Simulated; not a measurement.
Input and command of a calculation (plane waves; scalar-relativistic PAW potentials unless the input names others):

```yaml
crystal:
  lattice:
    - [5.2633911196, 0.0, 0.0]
    - [0.0, 5.2633911196, 0.0]
    - [0.0, 0.0, 5.2633911196]
  atoms:
    - { symbol: Hf, position: [0.0, 0.0, 0.0] }
    - { symbol: Hf, position: [0.5, 0.5, 0.5] }
    - { symbol: Ga, position: [0.0, 0.5, 0.25] }
    - { symbol: Ga, position: [0.0, 0.5, 0.75] }
    - { symbol: Ga, position: [0.25, 0.0, 0.5] }
    - { symbol: Ga, position: [0.75, 0.0, 0.5] }
    - { symbol: Ga, position: [0.5, 0.75, 0.0] }
    - { symbol: Ga, position: [0.5, 0.25, 0.0] }
basis:
  ecutwfc: "30 meV"
kpoints:
  mp_grid: { grid: [8, 8, 8] }
hamiltonian:
  xc: pbe
scf:
  occupations: { method: gaussian, width: 0.1 }
  max_iter: 100
output:
  forces: true
  eigenvalues: true
  stress: true
relax:
  adjacent_minimum: "off"
  f_tol: 0.01
  max_steps: 80
  cell: { stress_tol: 0.05 }
```

```bash
dft run input.yaml --threads 1 --pin off --max-ram 2560MiB --backend cpu --events-out ev --progress --plain --runs-dir out
```

Will this input run?

The program refuses it, because of a cutoff in the wrong unit (basis.ecutwfc: 420 → "30 meV"). With the sound run's settings it is accepted.

Abridged log:
```
Error: inconsistent input (basis.ecutwfc, kpoints): the smallest per-k basis holds n_pw = 0 plane waves (k-point 1, counted from 0 among those solved) but the deck needs at least 66 band(s) per channel, and no run solves more bands than the smallest per-k basis has plane waves; raise basis.ecutwfc until the smallest per-k basis, which caps the automatic band count, holds at least 66 plane waves
```